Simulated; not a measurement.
MoN₄Si₂:
```yaml
crystal:
  lattice:
    - [2.88766, 0.00000, 0.00000]
    - [-1.44383, 2.50079, 0.00000]
    - [0.00000, 0.00000, 40.00000]
  atoms:
    - { symbol: N, position: [0.33333, 0.66667, 0.41321] }
    - { symbol: Si, position: [0.66667, 0.33333, 0.42560] }
    - { symbol: N, position: [0.66667, 0.33333, 0.46893] }
    - { symbol: Mo, position: [0.00000, 0.00000, 0.50000] }
    - { symbol: N, position: [0.66667, 0.33333, 0.53107] }
    - { symbol: Si, position: [0.66667, 0.33333, 0.57440] }
    - { symbol: N, position: [0.33333, 0.66667, 0.58679] }
```
The layer is periodic in x and y and isolated along z.

Relaxed with r²SCAN+D4. Special points in fractions of this cell's reciprocal vectors: Γ (0.000, 0.000, 0.000); M (0.500, 0.000, 0.000); K (0.333, 0.333, 0.000).

Q: List the band energies nearest the valence-band maximum at these points for r²SCAN+D4 with spin–orbit coupling (plane waves, PAW).

A: In eV from the valence-band maximum; about four levels below and three above (degenerate sets whole), none deeper than 8.9 eV; points with the same levels are listed once.

```json
[
 {"k": "Γ", "below": "-2.51 -2.51 0.00 0.00", "above": "2.96 2.96 3.05 3.05"},
 {"k": "M", "below": "-2.07 -2.07 -1.04 -1.04", "above": "2.88 2.88 3.28 3.28"},
 {"k": "K", "below": "-2.41 -2.37 -0.42 -0.29", "above": "1.90 1.90 4.30"}
]
```

Space group P-6m2 (MA2Z4 (prismatic core, outer Z over the empty site)-type). The layer was typed in or built on a layer type; whether it exists free-standing was not checked. Symmetry was held in the r²SCAN+D4 relaxation; its stability against distortions is not shown here. No spin polarisation was allowed.

Potentials: the later of the program's two PAW sets.
